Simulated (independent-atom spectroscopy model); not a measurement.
## X-ray reflectivity of La / CuO / In / Si

Simulated: specular X-ray reflectivity by Parratt recursion with Névot-Croce roughness and Henke factors; no beam divergence or background; θ is the grazing angle of incidence, not 2θ. Photon energy 6930.3 eV; layers from the top.

```csv
layer,density (g/cm³),thickness (nm),roughness of its top (nm)
La,5.54,1.75,0.58
CuO,5.84,2.63,0.56
In,6.59,6.76,0.51
Si,2.33,substrate,0.93
```

(θ (°), log₁₀ R): (0.100, -0.03), (0.150, -0.05), (0.200, -0.07), (0.250, -0.11), (0.300, -0.18), (0.350, -0.28), (0.400, -0.44), (0.450, -0.69), (0.500, -1.06), (0.550, -1.60), (0.600, -2.46), (0.650, -3.24), (0.700, -2.64), (0.750, -2.48), (0.800, -2.54), (0.850, -2.77), (0.900, -3.18), (0.950, -3.98), (1.000, -4.86), (1.050, -3.77), (1.100, -3.46), (1.150, -3.37), (1.200, -3.41), (1.250, -3.55), (1.300, -3.79), (1.350, -4.11), (1.400, -4.40), (1.450, -4.43), (1.500, -4.31), (1.550, -4.23), (1.600, -4.23), (1.650, -4.32), (1.700, -4.48), (1.750, -4.70), (1.800, -4.95), (1.850, -5.12), (1.900, -5.12), (1.950, -5.05), (2.000, -5.00), (2.050, -4.99), (2.100, -5.04), (2.150, -5.11), (2.200, -5.20), (2.250, -5.29), (2.300, -5.35), (2.350, -5.39), (2.400, -5.43), (2.450, -5.48), (2.500, -5.54), (2.550, -5.62)

The reflectivity stays below one half from 0.4° on. Away from its ends the grid shows 4 minima deeper than 0.02 in log₁₀ R, and log₁₀ R is -5.6 at 2.55°.
